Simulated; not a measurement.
## Is this SnRu stable against decomposition?

These are results of DFT PBE, scalar-relativistic, plane waves, PAW, not measurements. All cells share a 420 eV cutoff and Γ-centred k meshes spaced at most about 0.3 Å⁻¹ (about 0.25 or finer for metals, 2π included). No spin polarisation.

Energies over the elements count from the elements' standard structures at the same level, with no fitted energy shifts. The references include grey tin.

Temperature and zero-point effects are left out.

The competitors are the elements and 4 reference phases of this chemical system (from databases or known types: Sn2Ru, Sn3Ru2, Sn7Ru3, SnRu), relaxed at the same level; other known phases may be missing.

The candidate was reached from: ordered superstructure of hcp.

```
Sn Ru
1.0
     3.21608    0.00000    0.00000
    -1.60804    2.78520    0.00000
     0.00000    0.00000    4.00475
Sn Ru
1 1
Direct
  0.66667 0.33333 0.50000
  0.33333 0.66667 0.00000
```

Q: Is it stable, and against what?

A: Not stable. Its formation energy is 0.080 eV/atom. The lowest competing mixture at this composition is this:

```csv
phase,space group,source,share of atoms,ΔE_f (eV/atom)
Ru,-,element,0.2857,0.000
Sn7Ru3,Im-3m (No. 229),Materials Project,0.7143,-0.181
```

The mixture lies at -0.129 eV/atom, and the candidate lies 0.21 eV/atom above it. The candidate matches no cell in the subsets of the Crystallography Open Database and the Materials Project at hand. The margin is far too high for a likely synthesis. It has the tungsten carbide type.
